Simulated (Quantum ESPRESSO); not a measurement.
Band energies of Cs2KAlF6

```xyz
10
Lattice="0.0000 4.5216 4.5216 4.5216 0.0000 4.5216 4.5216 4.5216 0.0000" Properties=species:S:1:pos:R:3 pbc="T T T"
F      4.5216     4.5216     1.8541
F      4.5216     4.5216     7.1891
F      1.8541     4.5216     4.5216
F      7.1891     4.5216     4.5216
F      4.5216     1.8541     4.5216
F      4.5216     7.1891     4.5216
Al     0.0000     0.0000     0.0000
K      4.5216     4.5216     4.5216
Cs     2.2608     2.2608     2.2608
Cs     6.7824     6.7824     6.7824
```

LDA (pw.x of Quantum ESPRESSO, ONCV potentials, no spin-orbit coupling); path ΓXWKΓLUWLK,UX; energies in eV from the valence-band maximum.

| k (1/Å) | point | band 32 | band 33 | band 34 | band 35 | band 36 | band 37 | band 38 | band 39 |
|---|---|---|---|---|---|---|---|---|---|
| 0.00 | Γ | -0.36 | -0.36 | 0.00 | 0.00 | 0.00 | 6.34 | 7.87 | 7.87 |
| 0.23 |  | -0.37 | -0.37 | -0.03 | -0.03 | 0.00 | 6.76 | 8.04 | 8.24 |
| 0.46 |  | -0.36 | -0.36 | -0.09 | -0.09 | -0.01 | 7.65 | 8.41 | 8.42 |
| 0.69 | X | -0.35 | -0.35 | -0.13 | -0.13 | -0.01 | 8.24 | 8.29 | 8.49 |
| 0.69 | W | -0.52 | -0.45 | -0.15 | -0.05 | -0.05 | 8.45 | 8.45 | 8.54 |
| 0.94 | K | -0.48 | -0.38 | -0.11 | -0.11 | -0.02 | 8.36 | 8.51 | 8.55 |
| 1.12 |  | -0.51 | -0.42 | -0.08 | -0.08 | -0.04 | 8.01 | 8.50 | 9.00 |
| 1.31 |  | -0.42 | -0.41 | -0.04 | -0.04 | -0.04 | 7.29 | 8.34 | 8.64 |
| 1.49 |  | -0.37 | -0.37 | -0.01 | -0.01 | -0.01 | 6.62 | 8.01 | 8.08 |
| 1.68 | Γ | -0.36 | -0.36 | 0.00 | 0.00 | 0.00 | 6.34 | 7.87 | 7.87 |
| 1.88 |  | -0.37 | -0.37 | -0.01 | -0.01 | -0.01 | 6.66 | 8.08 | 8.08 |
| 2.08 |  | -0.39 | -0.39 | -0.05 | -0.04 | -0.04 | 7.44 | 8.62 | 8.62 |
| 2.28 | L | -0.39 | -0.39 | -0.06 | -0.05 | -0.05 | 8.05 | 8.59 | 9.20 |
| 2.49 |  | -0.47 | -0.40 | -0.08 | -0.07 | -0.04 | 8.21 | 8.49 | 8.82 |
| 2.70 | U | -0.48 | -0.38 | -0.11 | -0.11 | -0.02 | 8.36 | 8.51 | 8.55 |
| 2.70 | W | -0.52 | -0.45 | -0.15 | -0.05 | -0.05 | 8.45 | 8.45 | 8.54 |
| 2.83 |  | -0.50 | -0.44 | -0.13 | -0.05 | -0.05 | 8.39 | 8.45 | 8.58 |
| 2.95 |  | -0.47 | -0.42 | -0.10 | -0.05 | -0.05 | 8.25 | 8.48 | 8.72 |
| 3.07 |  | -0.42 | -0.40 | -0.07 | -0.06 | -0.05 | 8.11 | 8.54 | 8.95 |
| 3.20 | L | -0.39 | -0.39 | -0.06 | -0.05 | -0.05 | 8.05 | 8.59 | 9.20 |
| 3.30 |  | -0.42 | -0.40 | -0.07 | -0.06 | -0.05 | 8.10 | 8.55 | 9.00 |
| 3.41 |  | -0.47 | -0.40 | -0.08 | -0.07 | -0.04 | 8.21 | 8.49 | 8.82 |
| 3.52 |  | -0.52 | -0.40 | -0.10 | -0.09 | -0.03 | 8.31 | 8.49 | 8.69 |
| 3.62 | K | -0.48 | -0.38 | -0.11 | -0.11 | -0.02 | 8.36 | 8.51 | 8.55 |
| 3.62 | U | -0.48 | -0.38 | -0.11 | -0.11 | -0.02 | 8.36 | 8.51 | 8.55 |
| 3.87 | X | -0.35 | -0.35 | -0.13 | -0.13 | -0.01 | 8.24 | 8.29 | 8.49 |

The LDA gap is direct, 6.34 eV at Γ. Another valence extremum on the path lies within 0.02 eV, too close to call.

Geometry of the Materials Project entry, not relaxed at this level.

The structure is a Materials Project entry; no match was found in the copy of COD used, and its stability was not checked.
